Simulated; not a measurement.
ZrTa:
```
ZrTa
1.0
    0.00000     2.78739     2.78739
    2.78739     0.00000     2.78739
    2.78739     2.78739     0.00000
Ta Zr
1 1
Cartesian
  0.00000   0.00000   0.00000
  2.78739   2.78739   2.78739
```

Relaxed with PBEsol. Special points in fractions of this cell's reciprocal vectors: Γ (0.000, 0.000, 0.000); X (0.500, 0.000, 0.500); U (0.625, 0.250, 0.625); K (0.375, 0.375, 0.750); L (0.500, 0.500, 0.500); W (0.500, 0.250, 0.750).

**Question.** List the band energies nearest the Fermi level at these points for DFT-PBEsol with spin–orbit coupling with PAW potentials.

**Answer.** In eV from the Fermi level; about four levels below and three above (degenerate sets whole), none deeper than 8.9 eV; points with the same levels are listed once.

```tsv
k	below	above
Γ	-1.97 -1.97 -1.97 -1.97 -1.87 -1.87	6.10 6.10 6.10 6.10
X	-1.23 -1.23 -0.71 -0.71	0.35 0.35 2.25 2.25
U	-0.95 -0.95 -0.40 -0.40	1.50 1.50 3.21 3.21
L	-2.60 -2.60 -2.22 -2.22	0.23 0.23 0.56 0.56
W	-1.99 -1.99 -1.23 -1.23	0.85 0.85 1.26 1.26
```

Space group Fm-3m (rock salt). The start of the workflow was typed in or built on a structure type; neither database checked (COD, Materials Project) lists it. Whether it is the stable phase at ambient conditions was not checked. Symmetry was held in the PBEsol relaxation. At this level the phase is mechanically unstable. The run is not spin-polarised. Its formation energy is positive at this level, so the cell may be metastable or incomplete.

Potentials: the earlier of the program's two PAW sets. The files were generated under PBE; for other functionals the program regenerates the frozen cores, and for LDA and PBEsol the local potential too.
